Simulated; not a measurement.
Data sheet: CaTiO$_{3}$ (DFT)

CaTiO₃:
```xyz
5
Lattice="3.8424 0.0000 0.0000 0.0000 3.8424 0.0000 0.0000 0.0000 3.8424" Properties=species:S:1:pos:R:3 pbc="T T T"
Ca     0.0000     0.0000     0.0000
Ti     1.9212     1.9212     1.9212
O      0.0000     1.9212     1.9212
O      1.9212     1.9212     0.0000
O      1.9212     0.0000     1.9212
```

Space group Pm-3m (No. 221), cubic perovskite; conventional cell a = 3.8424 Å, b = 3.8424 Å, c = 3.8424 Å, α = 90.00°, β = 90.00°, γ = 90.00°.

Method: HSE06 in a plane-wave PAW code. Structure relaxed to zero pressure with the same functional. Other levels are named where they apply.

**Cell and energy**

```json
{
 "volume_per_atom": "11.35 Å³",
 "density": "3.98 g/cm³"
}
```

**Electronic structure**

```json
{
 "band_gap": "3.42 eV (indirect)",
 "valence_band_maximum": "at R",
 "conduction_band_minimum": "at Γ",
 "smallest_direct_gap_on_the_standard_path": "3.93 eV"
}
```

**Mechanics**

```json
{
  "Bulk modulus (Birch–Murnaghan fit)": "199 GPa",
  "Pressure derivative B′": "4.2"
}
```

**Charges**

```json
{
 "bader_charges": "Ca +1.66, Ti +2.43, O -1.36 e"
}
```

The cell is a constructed one: a structure type filled with these elements; the Crystallography Open Database files this formula in space group No. 221, but the cells were not matched. Whether it is the stable phase at ambient conditions was not checked. The cell was relaxed with HSE06 under the symmetry of its start; its stability against distortions is not shown here. The run is not spin-polarised. The hybrid was solved on a coarse mesh, the path and, where they were found, the r²SCAN edge points; its band edges are the extreme levels among these.

Potentials: the later of the program's two PAW sets.
